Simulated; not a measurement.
Each is relaxed and computed with PBEsol in a plane-wave PAW code. Which is the only metal?
A) AlV2C, P6_3/mmc (Al on 2c, V on 4f, C on 2a)
B) BaC2, R-3m (Ba on 3a, C on 6c)
C) MgCO3, R-3c (Mg on 6b, C on 6a, O on 18e)
D) VAg3O4, C2/c (Pearson symbol mS32)

A, AlV2C, P6_3/mmc (Al on 2c, V on 4f, C on 2a). AlV2C: metal; BaC2: gap 1.18 eV (indirect); MgCO3: gap 5.02 eV (indirect); VAg3O4: gap 0.81 eV (indirect). Standing as an ambient phase not checked: BaC2, R-3m (Ba on 3a, C on 6c); MgCO3, R-3c (Mg on 6b, C on 6a, O on 18e); VAg3O4, C2/c (Pearson symbol mS32). All cells were relaxed under the symmetry of their starts (and spin orders); stability against distortions was not tested throughout. Rows with no word on spin ran without spin polarisation. Spin–orbit coupling is left out wherever it is not named.

Potentials: the later of the program's two PAW sets.
